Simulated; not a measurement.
Input:

Input:
```yaml
crystal:
  lattice:
    - [7.5500934768, 0.0, 0.0]
    - [-3.7750467384, 6.5385727519, 0.0]
    - [0.0, 0.0, 5.1941741559]
  atoms:
    - { symbol: Ti, position: [0.0, 0.7490464788, 0.75] }
    - { symbol: Ti, position: [0.0, 0.2509535212, 0.25] }
    - { symbol: Ti, position: [0.2509535212, 0.0, 0.25] }
    - { symbol: Ti, position: [0.7490464788, 0.0, 0.75] }
    - { symbol: Ti, position: [0.2509535212, 0.2509535212, 0.75] }
    - { symbol: Ti, position: [0.7490464788, 0.7490464788, 0.25] }
    - { symbol: Ti, position: [0.3333333333, 0.6666666667, 0.5] }
    - { symbol: Ti, position: [0.6666666667, 0.3333333333, 0.5] }
    - { symbol: Ti, position: [0.6666666667, 0.3333333333, 0.0] }
    - { symbol: Ti, position: [0.3333333333, 0.6666666667, 0.0] }
    - { symbol: Ge, position: [0.6108963436, 0.6108963436, 0.75] }
    - { symbol: Ge, position: [0.3891036564, 0.3891036564, 0.25] }
    - { symbol: Ge, position: [0.0, 0.6108963436, 0.25] }
    - { symbol: Ge, position: [0.0, 0.3891036564, 0.75] }
    - { symbol: Ge, position: [0.3891036564, 0.0, 0.75] }
    - { symbol: Ge, position: [0.6108963436, 0.0, 0.25] }
kpoints:
  mp_grid: { grid: [7, 7, 8] }
hamiltonian:
  xc: r2scan
  pseudopotentials: { paw: { folder: ./paw }, kind: paw }
scf:
  occupations: { method: gaussian, width: 0.05 }
relax:
  f_tol: 0.01
  max_steps: 60
  cell: { stress_tol: 0.015 }
output: { eigenvalues: true }
```

Output (shortened):

```
Pseudopotential: Ti, paw, valence charge 12
Pseudopotential: Ge, paw, valence charge 14
Functional definition: r2SCAN
Crystal: 16 atoms, lattice volume = 256.420 Å³
Basis set: ecut = 500 eV, 6553 PW (Γ), exchange–correlation on 240×240×160 points (64 copies of the dense FFT grid, shifted against one another)
Bands: 123, of which v1, the nominal top of the filled ones, is band 102 counted from 1 (101 counted from 0)
Symmetry: 24 space group operations
Space group: P63/mcm (ITA 193), of the structure as read, at distance tolerance 6.4e-5 Å
k-points: 40 of 392
SCF 1 converged in 11 iterations: F = -50873.369226 eV  dr2 = 7.87e-8
relax step   1: F+E_penalty+E_count = -50873.36922555 eV  Δ(F+E_penalty+E_count) = +0.000e0 eV  max|allowed force component| = 1.998e-2 eV/Å  Δτ_max = 0.0000 Å  P = -0.060 GPa  Ω = 256.420 Å³  (11 SCF iters, dr2 threshold 1.00e-7 eV, accepted)
Crystal: 16 atoms, lattice volume = 256.340 Å³
SCF 2 converged in 8 iterations: F = -50873.369318 eV  dr2 = 1.78e-8
relax step   2: F+E_penalty+E_count = -50873.36931828 eV  Δ(F+E_penalty+E_count) = -9.274e-5 eV  max|allowed force component| = 1.916e-2 eV/Å  Δτ_max = 0.0045 Å  P = +0.041 GPa  Ω = 256.340 Å³  energy of the carried Pulay correction = +3.928e-5 eV  (8 SCF …
Crystal: 16 atoms, lattice volume = 256.367 Å³
SCF 3 converged in 7 iterations: F = -50873.369451 eV  dr2 = 1.14e-8
relax step   3: F+E_penalty+E_count = -50873.36945094 eV  Δ(F+E_penalty+E_count) = -1.327e-4 eV  max|allowed force component| = 5.689e-4 eV/Å  Δτ_max = 0.0023 Å  P =  0.000 GPa  Ω = 256.367 Å³  energy of the carried Pulay correction = +2.621e-5 eV  (7 SCF …
Crystal: 16 atoms, lattice volume = 256.367 Å³
SCF 4 converged in 7 iterations: F = -50873.369434 eV  dr2 = 4.51e-12
relax step   4: F+E_penalty+E_count = -50873.36943413 eV  Δ(F+E_penalty+E_count) = +1.681e-5 eV  max|allowed force component| = 5.649e-4 eV/Å  Δτ_max = 0.0000 Å  P =  0.000 GPa  Ω = 256.367 Å³  stress off target by 2.55e-3 GPa  SCF on the basis re-selected at …
SCF converged after 7 iterations
Free energy (F): -50873.369434 eV
Harris-Foulkes:  -50873.369434 eV  (|F-HF|=1.46e-11)
Internal energy: -50873.359407 eV  (E = F + TS)
E sigma→0 (E₀):  -50873.364421 eV
Entropy (-TS):   -0.010027 eV (-0.627 meV/atom)
Fermi energy:    14.019162 eV
--- Per-component energies (eV) ---
  E_band       = -2106.327849
  E_kinetic    = 3374.759977
  E_local      = -19933.619718  (includes V_loc(G=0)·N_el)
  E_nonlocal   = 1910.700247
  E_hartree    = 9028.168055
  E_xc         = -1527.841027
  E_vxc        = -2034.444713  (∫ρ·V_xc dr)
  E_paw        = -22662.215779  (= ΣΔE_a)
  E_vpaw       = -3605.852930  (= ΣTr[D̂ρ^β])
  E_aug_tail   = -0.000271  (compensation charges beyond the density's cutoff)
  E_vtau       = 125.793363  (kinetic-family band-sum trace: ∫τ·v_τ [+ j·A + Jᵃ·Aᵃ] dr)
  E_ewald      = -21054.261763
  E_core_change = -9.049128  (= ΣΔE_core)
  E_smearing   = -0.010027  (= −TS)
  E_closure    = 0.000000  (closes the sum)
  Σ components = -50873.369434   (vs F -50873.369434, Δ=0.00e0)
--- Forces (eV/Å), atoms counted from 1 ---
  atom   1  Ti    -0.00002600     0.00004503     0.00000000
  atom   2  Ti     0.00002600    -0.00004503     0.00000000
  atom   3  Ti    -0.00005200     0.00000000     0.00000000
  atom   4  Ti     0.00005200     0.00000000     0.00000000
  atom   5  Ti    -0.00002600    -0.00004503     0.00000000
  atom   6  Ti     0.00002600     0.00004503     0.00000000
  atom   7  Ti     0.00000000     0.00000000     0.00000000
  atom   8  Ti     0.00000000     0.00000000     0.00000000
  atom   9  Ti     0.00000000     0.00000000     0.00000000
  atom  10  Ti     0.00000000     0.00000000     0.00000000
  atom  11  Ge    -0.00028243    -0.00048918     0.00000000
  atom  12  Ge     0.00028243     0.00048918     0.00000000
  atom  13  Ge     0.00028243    -0.00048918     0.00000000
  atom  14  Ge    -0.00028243     0.00048918     0.00000000
  atom  15  Ge     0.00056486     0.00000000     0.00000000
  atom  16  Ge    -0.00056486     0.00000000     0.00000000
  max |Σ_I F_I| component: 1.93e-17 eV/Å
--- Stress (GPa, compression-positive) ---
        0.000745       0.000000       0.000000
        0.000000       0.000745       0.000000
        0.000000       0.000000      -0.002549
  P = ⅓ Tr σ = -0.0004 GPa (-0.004 kbar)
--- Band table (eV; the first three rows and the last of 40) ---
  k-point 0: bands = ["-45.4939", "-45.4799", "-45.4799", "-45.4684", "-45.4677", "-45.4677", "-44.9425", "-44.9422", "-44.7941", "-44.7939", "-20.8064", "-20.7697", "-20.7565", "-20.7565", "-20.7492", "-20.7040", "-20.7040", "-20.7013", "-20.7013", …
  k-point 1: bands = ["-45.4929", "-45.4794", "-45.4794", "-45.4694", "-45.4682", "-45.4682", "-44.9370", "-44.9367", "-44.7999", "-44.7997", "-20.8033", "-20.7696", "-20.7610", "-20.7610", "-20.7433", "-20.7094", "-20.7094", "-20.6966", "-20.6966", …
  k-point 2: bands = ["-45.4901", "-45.4781", "-45.4781", "-45.4722", "-45.4695", "-45.4695", "-44.9211", "-44.9208", "-44.8161", "-44.8160", "-20.7944", "-20.7696", "-20.7676", "-20.7676", "-20.7313", "-20.7256", "-20.7256", "-20.6890", "-20.6890", …
  k-point 39: bands = ["-45.4808", "-45.4808", "-45.4740", "-45.4740", "-45.4739", "-45.4739", "-44.8688", "-44.8688", "-44.8688", "-44.8688", "-20.7770", "-20.7770", "-20.7512", "-20.7512", "-20.7511", "-20.7511", "-20.7033", "-20.7033", "-20.6852", …
--- Relaxed structure (3 steps of the walk, 3 accepted, 1 SCFs on fresh bases) ---
  F+E_penalty+E_count = -50873.36943413 eV   max|allowed force component| = 5.649e-4 eV/Å   (the final SCF, on the basis selected at the relaxed cell)
  cell:  # Å, volume = 256.3666 Å³
    - [7.548193152046011, 0.0, 0.0]
    - [-3.7740965760230054, 6.536927022343582, 0.0]
    - [0.0, 0.0, 5.195709710462118]
  atoms:
    - { symbol: Ti, position: [-5.551115123125783e-17, 0.7487470679088544, 0.7499999999999999] }
    - { symbol: Ti, position: [0.0, 0.2512529320911454, 0.25] }
    - { symbol: Ti, position: [0.2512529320911454, 0.0, 0.25] }
    - { symbol: Ti, position: [0.7487470679088545, 0.0, 0.7499999999999999] }
    - { symbol: Ti, position: [0.2512529320911454, 0.2512529320911454, 0.7499999999999999] }
    - { symbol: Ti, position: [0.7487470679088544, 0.7487470679088544, 0.25] }
    - { symbol: Ti, position: [0.3333333333333333, 0.6666666666666667, 0.5] }
    - { symbol: Ti, position: [0.6666666666666666, 0.3333333333333333, 0.5] }
    - { symbol: Ti, position: [0.6666666666666666, 0.3333333333333333, 0.0] }
    - { symbol: Ti, position: [0.3333333333333333, 0.6666666666666667, 0.0] }
    - { symbol: Ge, position: [0.6108331716184563, 0.6108331716184563, 0.7499999999999999] }
    - { symbol: Ge, position: [0.3891668283815437, 0.38916682838154365, 0.25] }
    - { symbol: Ge, position: [-5.551115123125783e-17, 0.6108331716184563, 0.25] }
    - { symbol: Ge, position: [-2.7755575615628914e-17, 0.38916682838154365, 0.7499999999999999] }
    - { symbol: Ge, position: [0.3891668283815437, 0.0, 0.7499999999999999] }
    - { symbol: Ge, position: [0.6108331716184564, 0.0, 0.25] }
```

Cost: around 13 core-minutes (rough) on shared cores.

Space group P6_3/mcm. The workflow started from a Materials Project entry (that database holds measured and hypothetical structures alike); the Crystallography Open Database files this formula in space group No. 193, but the cells were not matched. Its standing as an ambient phase is unchecked. Symmetry was held in the r²SCAN relaxation; its stability against distortions is not shown here. No spin polarisation was allowed. Scalar-relativistic: spin–orbit coupling is off unless named, which matters more the heavier the elements.

Potentials: the earlier of the program's two PAW sets. The files were generated under PBE; for other functionals the program regenerates the frozen cores, and for LDA and PBEsol the local potential too.

The program is a plane-wave DFT code.
